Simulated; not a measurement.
According to PBE (plane waves, PAW), MgCl₂ in the CdI2 type structure (P-3m1) relaxes to a = 3.675 Å, c = 6.800 Å. Mg has 6 nearest neighbours from 2.53 Å (octahedral); Cl has 3 nearest neighbours from 2.53 Å (trigonal pyramidal). Its formation energy from the elements is -1.87 eV/atom, with no fitted shifts.

The Kohn–Sham gap is 5.66 eV (indirect). The valence maximum lies on the K–Γ line, 75 % of the way from K and the conduction minimum at Γ. The electron mass is 0.38, 0.38, 0.55 mₑ (principal values). The hole mass is 1.5, 4.1, 29 mₑ (principal values).

The workflow started from a Materials Project entry (that database holds measured and hypothetical structures alike); the Crystallography Open Database files this formula in space group No. 164, but the cells were not matched. Its standing as an ambient phase is unchecked. Symmetry was held in the PBE relaxation; whether a distortion lowers the energy is not shown. The volume lies over 15 % above that of the usual cell of this phase: another minimum, or an error of the functional. A crystal of weakly bound layers computed without a dispersion correction: the cell and the soft elastic constants depend strongly on that. The references are the lowest solids computed at this level, not always the standard phases (solids in place of the gases).

Potentials: the later of the program's two PAW sets.
